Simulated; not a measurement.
An input:

Input:
```yaml
crystal:
  lattice:
    - [3.04424, 0.0, 0.0]
    - [0.0, 3.04424, 0.0]
    - [0.0, 0.0, 4.2191]
  atoms:
    - { symbol: Pt, position: [0.0, 0.0, 0.0] }
    - { symbol: Te, position: [0.5, 0.5, 0.5] }
kpoints:
  mp_grid: { grid: [8, 8, 6] }
basis: { xc_grid: 2 }
hamiltonian:
  xc: pbe
  pseudopotentials: { kind: paw }
scf:
  occupations: { method: gaussian, width: 0.05 }
relax:
  f_tol: 0.02
  max_steps: 150
  cell: {}
output: { eigenvalues: true }
```

**Question.** How many symmetry operations and irreducible k-points will the run report?

**Answer.** 16 operations, 60 of 384 k-points.

**Question.** With a cutoff of 420 eV, how many plane waves at Γ?

**Answer.** 751.

It took about 40 core-seconds (a rough figure) on shared server cores.

Space group P4/mmm: a tetragonally stretched CsCl-type cell, which relaxes to nearly cubic. The start of the workflow was typed in or built on a structure type; neither database checked (COD, Materials Project) lists it. COD files the formula under space group No. 166, 194. Whether it is the stable phase at ambient conditions was not checked. The PBE relaxation kept the symmetry of its start; whether a distortion lowers the energy is not shown. No spin polarisation was allowed. Its formation energy is positive at this level, so the cell may be metastable or incomplete. Spin–orbit coupling is left out wherever it is not named.

Potentials: the later of the program's two PAW sets.

The program is a plane-wave DFT code.
